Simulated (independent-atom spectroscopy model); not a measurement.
**X-ray reflectivity of SrTiO₃ / Al₂O₃**

Calculated: specular X-ray reflectivity by Parratt recursion with Névot-Croce roughness and Henke factors; no beam divergence or background; θ is the grazing angle of incidence, not 2θ. Photon energy 6930.3 eV; layers from the top.

```
 layer  density (g/cm³)  thickness (nm)  roughness of its top (nm)
SrTiO₃              4.7            45.1                       0.42
 Al₂O₃             3.95       substrate                       0.79
```

(θ (°), log₁₀ R): (0.080, -0.01), (0.110, -0.02), (0.140, -0.02), (0.170, -0.03), (0.200, -0.04), (0.230, -0.04), (0.260, -0.06), (0.290, -0.08), (0.320, -0.11), (0.350, -0.29), (0.380, -0.73), (0.410, -1.04), (0.440, -1.22), (0.470, -1.40), (0.500, -1.64), (0.530, -1.66), (0.560, -1.86), (0.590, -2.01), (0.620, -2.02), (0.650, -2.18), (0.680, -2.33), (0.710, -2.33), (0.740, -2.43), (0.770, -2.60), (0.800, -2.61), (0.830, -2.64), (0.860, -2.80), (0.890, -2.88), (0.920, -2.86), (0.950, -2.96), (0.980, -3.10), (1.010, -3.09), (1.040, -3.11), (1.070, -3.25), (1.100, -3.32), (1.130, -3.30), (1.160, -3.37), (1.190, -3.49), (1.220, -3.51), (1.250, -3.51), (1.280, -3.61), (1.310, -3.70), (1.340, -3.69), (1.370, -3.72), (1.400, -3.83), (1.430, -3.88), (1.460, -3.87), (1.490, -3.93), (1.520, -4.03), (1.550, -4.04)

The reflectivity stays below one half from 0.38° on. Away from its ends the grid shows 1 minimum deeper than 0.02 in log₁₀ R, and log₁₀ R is -4.0 at 1.55°. Above the critical angle this step would barely resolve the fastest fringes.
